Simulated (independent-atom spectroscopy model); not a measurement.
Electron backscattering and penetration of ReO₂F₃

Material: ReO₂F₃, density 5.514 g/cm³ (from a DFT-relaxed cell). Monte Carlo simulation with 6000 electron tracks, free-atom Dirac elastic cross sections and the Joy-Luo stopping power; no straggling, secondaries or channelling.

Input settings:

```yaml
task: "sem"
elements: ["Re", "O", "F"]
counts: [1, 2, 3]
density: 5.514   # g/cm^3
beam_energy: [5, 20, 25]   # keV
tilt: 0   # deg
```

Beam tilt 0° from the normal.

| beam (keV) | backscatter coefficient | mean exit energy / beam energy | depth holding 99 % of tracks (nm) | median deposition depth (nm) | radius holding 90 % of exits (nm) |
| --- | --- | --- | --- | --- | --- |
| 5 | 0.33 | 0.72 | 200 | 63 | 94 |
| 20 | 0.35 | 0.73 | 1700 | 530 | 900 |
| 25 | 0.36 | 0.72 | 2500 | 750 | 1300 |

Run: 1.2 s of CPU time on 1 thread of Intel(R) Xeon(R) Processor @ 2.60GHz (shared host), peak memory 0.87 GiB.
